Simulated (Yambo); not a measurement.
Yambo run on SiC (space group P3m1, No. 156). The wavefunctions are norm-conserving PBEsol (Quantum ESPRESSO, 82 Ry, without SOC) ones on a 6×6×1 mesh (20 occupied bands); a = 3.077 Å, b = 3.077 Å, c = 12.584 Å, α = 90.00°, β = 90.00°, γ = 120.00°.

Yambo input:

```
rim_cut
gw0
dyson
el_el_corr
HF_and_locXC
cohsex
em1s
RandQpts= 1000000
RandGvec= 1 Ry
EXXRLvcs= 82 Ry
VXCRLvcs= 328 Ry
Chimod= "HARTREE"
% BndsRnXs
 1 | 191 |
%
NGsBlkXs= 8 Ry
% LongDrXs
 1.0 | 1.0 | 1.0 |
%
ExtendOut
% QPkrange
 1 | 1 | 20 | 20 |
 4 | 4 | 20 | 21 |
%
```

k points by index: 1 = Γ, 4 = M.

Resulting energies as the program prints them:

```
#    K-point    Band    Eo [eV]    E [eV]    E-Eo [eV]    Vxc [eV]    Vnlxc [eV]    Sc|Eo [eV]    Re(Z)    Im(Z)
#
    1    20    0.000000    -2.838847    -2.838847    -14.83964    -17.43216    -0.246320    1.000000    0.000000
    4    20    -1.388545    -4.363631    -2.975086    -14.21758    -17.36083    0.168162    1.000000    0.000000
    4    21    1.838570    0.544989    -1.293580    -11.00175    -6.772034    -5.523301    1.000000    0.000000
```
(The two width columns are left out.) Convergence of these settings isn't established.

Geometry of the Materials Project entry, not relaxed at this level.

This is not the ordinary phase of the substance.
